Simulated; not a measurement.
An added Mg started as a split pair with an I atom in cubic perovskite CsSnI3, 41 atoms, charge +2

All numbers come from an electronic-structure code (PAW, plane waves, no spin–orbit coupling) at the single k point (¼, ¼, ¼) without its symmetry partners. The atoms were relaxed with PBEsol in a fixed cell; other functionals are single points on those atoms unless said otherwise. The valence top and gap of the host come from its small cell on a dense mesh, with the band extrema sought between the mesh points, lined up by the mean potential, PBEsol gap 0.15 eV, HSE06 gap 0.52 eV. The charge correction uses an assumed dielectric constant of 30.

Cell: a = 12.314 Å, b = 12.314 Å, c = 12.314 Å, α = 90.00°, β = 90.00°, γ = 90.00°.

Nearest atoms after relaxation, from the placed atom (for vacancies from the middle of the vacant sites): I at 2.72 Å, I at 2.90 Å, I at 2.90 Å, I at 2.91 Å, I at 2.91 Å.

Chemical potentials μ are those of reference phases of the elements at zero temperature by the same functional (the usual solids, diamond for C, grey Sn, and the molecules H2, N2, O2, F2, Cl2, Br2 and S8).

```
functional  E(defect) − E(host) − Σ nμ + q·E_VBM (eV)  monopole (eV)  alignment (eV)  formation energy at E_F = VBM (eV)  moment (μB)            wall time, shared host
    PBEsol                                      -0.20           0.22           -0.20                               -0.18  0 (no spin)  35 s on NVIDIA H100 (relaxation)
     HSE06                                      -0.28           0.22           -0.19                               -0.25  0 (no spin)               66 s on NVIDIA H100
```

Task: How does the monopole term follow by hand for this cubic cell?

Result: q²·α·e²/(4πε₀)/(2εL) with the Madelung constant α = 2.837 and e²/4πε₀ = 14.40 eV·Å: 4 × 2.837 × 14.40 / (2 × 30 × 12.314) = 0.22 eV.

All elements are taken at their own reference at once; growth conditions shift these energies, within the limits that competing phases set.

The ideal cubic host may itself distort, and that gain is in these energies.

One k point and a cell of this size can leave errors of several tenths of an eV in such numbers.
